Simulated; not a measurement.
**Heat capacity near absolute zero**

Candidates compared on computed values. A cold calorimeter or bolometer resolves small energies when its absorber holds little heat, and in an insulator that falls as (T/Θ)³.

The reference row is sapphire. A cube of 1 mm edge at 2 K; all rows have a gap at this level.

**Data**

Levels of theory: Debye temperature: r²SCAN, elastic tensor, Hill average; volume per atom, density: r²SCAN, relaxed cell.

Model: C per volume = 1944 J/(K·mol)(T/Θ)³/(0.6022 V) = 3228 (T/Θ)³/V; thermodynamic noise = √(k_B T² C_total); relative noise = noise/noise_ref.

| crystal | Debye temperature (K) | V (Å³/atom) | density (g/cm³) | C (J/K per cm³) | noise (eV) | noise (relative) |
|---|---|---|---|---|---|---|
| sapphire (α-Al2O3), reference | 1040 | 8.50 | 3.99 | 2.701e-6 | 2411 | 1.00 |
| ZnSnP2 (chalcopyrite) | 363 | 22.60 | 4.52 | 2.389e-5 | 7170 | 3.0 |
| BiVO4 (I4₁/a) | 370 | 12.70 | 7.06 | 4.014e-5 | 9294 | 3.9 |
| CdZn3Se4 (P-43m, cP8) | 248 | 24.17 | 5.36 | 7.005e-5 | 12280 | 5.1 |
| 4H-CdSe | 181 | 28.85 | 5.51 | 1.510e-4 | 18000 | 7.5 |
| Cs2AgBiBr6 (Fm-3m) | 142 | 36.50 | 4.83 | 2.471e-4 | 23060 | 9.6 |

Model phases, started by placing the elements on a structure type or from a typed cell, with no claim that they are known: 4H-CdSe. No claim is made that these are known or stable phases: CdZn3Se4 (P-43m, cP8). Run without spin polarisation: BiVO4. Two rows are high-temperature forms, held here in their higher symmetry: on cooling, cubic Cs2AgBiBr6 turns tetragonal and tetragonal BiVO4 (I4₁/a) turns monoclinic, so real crystals at 2 K can differ from these rows. Spin–orbit coupling is left out unless named.

**Worked example**

For ZnSnP2, step by step:

1. C = 3228 × (2/363)³/22.60 = 2.389e-5 J/K per cm³
2. noise: 2 × √(1.3806×10⁻²³ × 2.389e-5 × 0.00100)/1.602×10⁻¹⁹ = 7170 eV
3. relative noise: 7170/2411 = 3.0

**Result**

By relative noise (lowest first): sapphire (1.00 ± 0.060), ZnSnP2 (3.0 ± 0.18), BiVO4 (3.9 ± 0.23), CdZn3Se4 (P-43m, cP8) (5.1 ± 0.31), 4H-CdSe (7.5 ± 0.45), Cs2AgBiBr6 (9.6 ± 0.58). The ± follows from allowances picked for this note (Debye temperature 4 %, volume per atom 1 %), carried to first order and added in quadrature, each row's own inputs moving alone; ≈ joins neighbours closer than their two ± added in quadrature. 0 of the 5 others clearly beat the reference on this figure.

Wanted are low relative noise and high density; no other row betters these on both counts: sapphire (1.00, 3.99); ZnSnP2 (3.0, 4.52); BiVO4 (3.9, 7.06). The reference is on the front.

The usual expectation is that Debye temperature falls with density (dense absorbers stop radiation well, but heavy atoms slow sound and lower Θ). These rows show no such trend (rank correlation −0.26 over 6 rows); without BiVO4 it is −0.70.

**Caveats**

Θ comes from averaged elastic constants. Free carriers, two-level defects, nuclear spins and metal films add heat capacity that the Debye law lacks. Where several phases of a formula are at hand, those over 0.1 eV/atom above the lowest were not drawn (by r²SCAN where it compared them, else by the largest value; a layered or molecular lowest phase counts only with a dispersion term); other phases could lie lower still. Rows are perfect crystals in the structures named, stable or not; films, defects and interfaces will differ. Rows were sampled with a lean to familiar crystals, related or not, whatever their agreement with measurement; tables with many equal figures were not kept. Limits of the draw: gap over 1 eV but for Si, Ge and GaAs, no magnets; for moduli and speeds, an anisotropy index under 2.5, no layered crystals; no unfamiliar magnets, and cubic perovskites only if shown or known to be stable, if only at room temperature. As a rule kept out of such tables: 4f compounds, open-shell compounds run without a Hubbard term, cells found unstable in the tests at hand, cells close to a higher symmetry, and runs set to a pressure or over 12 % in volume from the crystal's fullest run.
